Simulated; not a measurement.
Here is the system:

SiGeBN:
```xyz
4
Lattice="1.6321 0.9423 5.4423 -1.6321 0.9423 5.4423 0.0000 -1.8846 5.4423" Properties=species:S:1:pos:R:3 pbc="T T T"
B      0.0000     0.0000     0.1851
N      0.0000     0.0000     1.7849
Ge     0.0000     0.0000     8.0230
Si     0.0000     0.0000    10.4160
```

This is the PBE+D3(BJ)-relaxed structure.

Task: All from PBE+D3(BJ) in a plane-wave PAW code, unless another level is named. Predict the electronic character.

Result: metallic (no gap).

Task: And the density of states at the Fermi level?

Result: 0.21 states/eV per atom (mean over ±0.08 eV).

Task: Next, the formation energy from the elements (no fitted shifts)?

Result: 0.17 eV/atom.

Space group R3m. The start of the workflow was typed in or built on a structure type; neither database checked (COD, Materials Project) lists it. Its standing as an ambient phase is unchecked. The cell was relaxed with PBE+D3(BJ) under the symmetry of its start; its stability against distortions is not shown here. Its formation energy is positive at this level, so the cell may be metastable or incomplete. The references are the lowest solids computed at this level, not always the standard phases (solids in place of the gases). Scalar-relativistic: spin–orbit coupling is off unless named, which matters more the heavier the elements.

Potentials: the earlier of the program's two PAW sets.
